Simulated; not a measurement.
Input and command of a calculation (plane waves; scalar-relativistic PAW potentials unless the input names others):

```yaml
crystal:
  lattice:
    - [4.5443647693, 0.0, 0.0]
    - [-2.2721823847, 3.9355353343, 0.0]
    - [0.0, 0.0, 5.071945993]
  atoms:
    - { symbol: Hg, position: [0.0, 0.0, 0.0] }
    - { symbol: Ru, position: [0.0, 0.0, 0.5] }
    - { symbol: Ru, position: [0.3333333333, 0.6666666667, 0.0] }
    - { symbol: Ru, position: [0.6666666667, 0.3333333333, 0.0] }
basis:
  ecutwfc: 420
kpoints:
  mp_grid: { grid: [1, 1, 1] }
hamiltonian:
  xc: pbe
scf:
  occupations: { method: gaussian, width: 0.1 }
  max_iter: 75
output:
  forces: true
  eigenvalues: true
  stress: true
```

```bash
dft run input.yaml --threads 1 --pin off --max-ram 2560MiB --backend cpu --events-out ev --progress --plain --runs-dir out
```

Abridged log:
```
Basis set: ecut = 420 eV, 1823 PW (Γ), exchange–correlation on 64×64×72 points (8 copies of the dense FFT grid, shifted against one another)
Bands: 41, of which v1, the nominal top of the filled ones, is band 34 counted from 1 (33 counted from 0)
Symmetry: 24 space group operations
k-points: 1
SCF iter   1: F=—  HF=-31441.622613 eV  |F-HF|=—  |Δ(HF+E_count)|=         —  Δρ=7.78e-2  dr2=4.15e0  ethr=1.77e-3  ⟨swp⟩=5.0  Hψ=143  notcnv=0
SCF iter   2: F=—  HF=-31444.815003 eV  |F-HF|=—  |Δ(HF+E_count)|=    3.19e0  Δρ=2.05e-1  dr2=4.82e1  ethr=1.77e-3  ⟨swp⟩=3.0  Hψ=95  notcnv=0  defer=1  recentre
SCF iter   3: F=—  HF=-31441.854101 eV  |F-HF|=—  |Δ(HF+E_count)|=    2.96e0  Δρ=1.23e-1  dr2=2.95e1  ethr=1.77e-3  ⟨swp⟩=3.0  Hψ=90  notcnv=0  defer=1
SCF iter   4: F=—  HF=-31440.569079 eV  |F-HF|=—  |Δ(HF+E_count)|=    1.29e0  Δρ=4.18e-2  dr2=2.64e0  ethr=1.77e-3  ⟨swp⟩=2.0  Hψ=51  notcnv=0
automatic band count: iteration 4 solves 40 bands in place of 41: the levels show a gap, and the empty bands left out lie too high to hold charge; the band table lists the bands solved (type scf.n_extra_bands for more)
SCF iter   5: F=—  HF=-31440.820768 eV  |F-HF|=—  |Δ(HF+E_count)|=   2.52e-1  Δρ=1.31e-1  dr2=2.50e1  ethr=1.77e-3  ⟨swp⟩=5.0  Hψ=87  notcnv=0  recentre
automatic band count: iteration 5 solves 41 bands in place of 40: the levels no longer show a gap clear of their residuals, so the SCF keeps every band
SCF iter   6: F=—  HF=-31440.618875 eV  |F-HF|=—  |Δ(HF+E_count)|=   2.02e-1  Δρ=4.46e-2  dr2=1.77e0  ethr=1.77e-3  ⟨swp⟩=2.0  Hψ=59  notcnv=0
SCF iter   7: F=—  HF=-31440.507756 eV  |F-HF|=—  |Δ(HF+E_count)|=   1.11e-1  Δρ=3.71e-2  dr2=2.06e0  ethr=1.77e-3  ⟨swp⟩=1.0  Hψ=41  notcnv=0
SCF iter   8: F=—  HF=-31440.455232 eV  |F-HF|=—  |Δ(HF+E_count)|=   5.25e-2  Δρ=1.45e-2  dr2=2.64e-1  ethr=1.77e-3  ⟨swp⟩=1.0  Hψ=41  notcnv=0
   ...
SCF iter  12: F=—  HF=-31440.451087 eV  |F-HF|=—  |Δ(HF+E_count)|=   4.58e-4  Δρ=5.47e-3  dr2=4.55e-2  ethr=5.88e-5  ⟨swp⟩=1.0  Hψ=41  notcnv=0
SCF iter  13: F=—  HF=-31440.450774 eV  |F-HF|=—  |Δ(HF+E_count)|=   3.13e-4  Δρ=2.25e-3  dr2=7.05e-3  ethr=5.88e-5  ⟨swp⟩=1.0  Hψ=41  notcnv=0
SCF iter  14: F=—  HF=-31440.450558 eV  |F-HF|=—  |Δ(HF+E_count)|=   2.16e-4  Δρ=4.74e-4  dr2=2.15e-4  ethr=1.04e-5  ⟨swp⟩=1.0  Hψ=41  notcnv=0
SCF iter  15: F=—  HF=-31440.450554 eV  |F-HF|=—  |Δ(HF+E_count)|=   4.18e-6  Δρ=2.58e-4  dr2=6.09e-5  ethr=3.16e-7  ⟨swp⟩=1.0  Hψ=41  notcnv=0
SCF iter  16: F=—  HF=-31440.450663 eV  |F-HF|=—  |Δ(HF+E_count)|=   1.09e-4  Δρ=8.08e-5  dr2=9.35e-6  ethr=8.95e-8  ⟨swp⟩=1.0  Hψ=41  notcnv=0
SCF iter  17: F=—  HF=-31440.450663 eV  |F-HF|=—  |Δ(HF+E_count)|=   1.96e-7  Δρ=1.50e-5  dr2=3.36e-7  ethr=1.38e-8  ⟨swp⟩=1.0  Hψ=41  notcnv=0
SCF iter  18: F=—  HF=-31440.450663 eV  |F-HF|=—  |Δ(HF+E_count)|=   8.68e-8  Δρ=7.91e-6  dr2=1.11e-7  ethr=4.94e-10  ⟨swp⟩=2.0  Hψ=42  notcnv=0
SCF iter  19: F=-31440.450663 eV  HF=-31440.450663 eV  |F-HF|=1.58e-8  |Δ(HF+E_count)|=   8.62e-9  Δρ=3.87e-6  dr2=2.05e-8  ethr=1.47e-10  ⟨swp⟩=3.0  Hψ=115  notcnv=0
SCF 1 converged in 19 iterations: F = -31440.450663 eV  dr2 = 2.05e-8
SCF converged after 19 iterations
Free energy (F): -31440.450663 eV
Harris-Foulkes:  -31440.450663 eV  (|F-HF|=1.58e-8)
Internal energy: -31440.238624 eV  (E = F + TS)
E sigma→0 (E₀):  -31440.344644 eV
Entropy (-TS):   -0.212039 eV (-53.010 meV/atom)
Fermi energy:    12.992251 eV
--- Forces (eV/Å), atoms counted from 1 ---
  atom   1  Hg     0.00000000     0.00000000     0.00000000
  atom   2  Ru     0.00000000     0.00000000     0.00000000
  atom   3  Ru     0.00000000     0.00000000     0.00000000
  atom   4  Ru     0.00000000     0.00000000     0.00000000
--- Stress (GPa, compression-positive) ---
       -4.197531       0.000000       0.000000
        0.000000      -4.197531       0.000000
        0.000000       0.000000       6.620531
  P = ⅓ Tr σ = -0.5915 GPa (-5.915 kbar)
```

Q: Find the fault.

A: The fault is one k-point for a small cell (kpoints.mp_grid.grid: [12, 12, 10] → [1, 1, 1], the first being the value of the sound run). Setting it back cures it. The run converged all the same, with an energy at zero smearing 89.23 meV/atom above the reference's, pressure -0.59 GPa, largest force 0.000 eV/Å, gap on the mesh 0.05 eV, so convergence alone doesn't show that an input is right. A reference run on usual settings, whose relaxation ended at this geometry, converged, and the end of its own relaxation has pressure 0.00 GPa, largest force 0.000 eV/Å, no gap on the mesh.

Time: 1.1 s on 1 thread of Intel(R) Xeon(R) CPU @ 2.60GHz (Ice Lake), on a shared host, peak memory 0.34 GiB.